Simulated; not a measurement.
Task: Band gap from LDA minus that from r²SCAN+D4 (eV), each on its own relaxed cell (plane waves, PAW; no spin–orbit coupling, no Hubbard U), over 24 phases of the class «layered and molecular crystals»: what sign and size do you expect?

Result: Mean -0.55 eV, median -0.59 eV, mean absolute 0.56 eV; eight in ten lie between -0.76 and -0.33 eV, and 4 % are above zero.

Some cases that may be named, with their rank among the 24 from the lowest: Si2H2O3, R-3 (Pearson symbol hR28) -0.92 eV (rank 1); MgI2, CdI2 type -0.87 eV (rank 2); PbO, P4/nmm (Pb on 2c, O on 2a) -0.59 eV (rank 12); CuI, P-3m1 (Cu on 2d, I on 2d) -0.58 eV (rank 13); GaN, P6_3/mmc (Ga on 2d, N on 2b) -0.24 eV (rank 23); MoSeS, P-6m2 (Mo on 1c, Mo on 1f, Se on 2h, S on 2i) 0.04 eV (rank 24).

The phases are those computed here (of each formula those with measured values and the lowest at some level), not a balanced benchmark, and neither functional is the truth. Pairs that end in unlike spin orders or unlike minima (c/a over 6 % apart, 30 % for weakly bound crystals), magnets with 4f shells, solids of gases and phases set aside for tests are left out.

Not the usual ambient phase: CuI, P-3m1 (Cu on 2d, I on 2d); GaN, P6_3/mmc (Ga on 2d, N on 2b). Standing as an ambient phase not checked: Si2H2O3, R-3 (Pearson symbol hR28); MoSeS, P-6m2 (Mo on 1c, Mo on 1f, Se on 2h, S on 2i); MoSeS, P-6m2 (Mo on 1a, Mo on 1d, Se on 2g, S on 2h). Weakly bound layers, chains or molecules computed without a dispersion correction, so cells and soft constants are ill determined: Si2H2O3, R-3 (Pearson symbol hR28) with LDA; MgI2, CdI2 type with LDA; PbO, P4/nmm (Pb on 2c, O on 2a) with LDA; CuI, P-3m1 (Cu on 2d, I on 2d) with LDA; GaN, P6_3/mmc (Ga on 2d, N on 2b) with LDA; MoSeS, P-6m2 (Mo on 1c, Mo on 1f, Se on 2h, S on 2i) with LDA. Perhaps ordered models of mixed-site phases: MoSeS, P-6m2 (Mo on 1c, Mo on 1f, Se on 2h, S on 2i); MoSeS, P-6m2 (Mo on 1a, Mo on 1d, Se on 2g, S on 2h). All cells were relaxed under the symmetry of their starts (and spin orders); stability against distortions was not tested throughout. Named crystals with no word on spin ran without spin polarisation. Spin–orbit coupling is left out wherever it is not named.

Potentials: the later of the program's two PAW sets.

The program is a plane-wave DFT code.
